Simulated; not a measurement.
Cs (fcc (Cu type)) was relaxed and computed twice (plane waves, PAW), once with PBEsol and once with r²SCAN+D4.

```csv
,run 1,run 2
cell,"a = b = c = 7.8801 Å, α = β = γ = 90.00°","a = b = c = 7.5697 Å, α = β = γ = 90.00°"
```

Task: Which run used which functional?

Result: Run 1 is r²SCAN+D4, run 2 is PBEsol.

Not the usual ambient phase: Cs, fcc (Cu type). All cells were relaxed under the symmetry of their starts (and spin orders); stability against distortions was not tested throughout. Spin–orbit coupling is left out wherever it is not named.

Potentials: the later of the program's two PAW sets.

The program is a plane-wave DFT code.
